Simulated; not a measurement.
The relaxed structure here is a generated cell of Cs: the first start was made by placing the elements on the sites of a structure type, and the end was not matched to a known phase here, so it may be hypothetical. Known forms of Cs include space group No. 229.

The end point of a relaxation of Cs. Space group Fddd (No. 70), AFLOW prototype A_oF8_70_a. Level of theory: r2SCAN (plane waves to 500 eV, PAW, scalar-relativistic).

Space group Fddd, origin choice 1 (No. 70); a = 5.3615 Å, b = 10.0870 Å, c = 18.3216 Å, α = β = γ = 90.00°

```
atom  site  symmetry       x       y       z
----  ----  --------  ------  ------  ------
Cs      8a       222  0.0000  0.0000  0.0000
```
(The calculation used a cell of 2 atoms; values per cell refer to that cell.)

For Cs, the volume per atom is 123.86 Å³ and the band gap comes out as zero (metallic). The density of states at the Fermi level is about 1.2 states/eV/atom (0.05 eV Fermi–Dirac broadening, 10×10×10 k-mesh).

The run was done without spin polarisation.

The run could not lose the symmetry of its start, so the end can be a saddle point.

All atoms sit on sites fixed by symmetry, so only the cell could relax.
